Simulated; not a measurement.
Task: Each is relaxed and computed with plane-wave PAW r²SCAN. Which is the only one with a gap?
A. ZrSi2, Cmcm (Si on 4c, Si on 4c, Zr on 4c)
B. SiC, wurtzite
C. ZrSiRu, P-62m (Zr on 3g, Si on 1b, Si on 2c, Ru on 3f)
D. YSi2Ru2, I4/mmm (Y on 2a, Si on 4e, Ru on 4d)

Result: B, SiC, wurtzite. SiC: gap 2.65 eV (indirect); ZrSiRu: metal; YSi2Ru2: metal; ZrSi2: metal. Standing as an ambient phase not checked: ZrSiRu, P-62m (Zr on 3g, Si on 1b, Si on 2c, Ru on 3f); YSi2Ru2, I4/mmm (Y on 2a, Si on 4e, Ru on 4d). All cells were relaxed under the symmetry of their starts (and spin orders); stability against distortions was not tested throughout. Rows with no word on spin ran without spin polarisation. Spin–orbit coupling is left out wherever it is not named.

Potentials: the later of the program's two PAW sets.
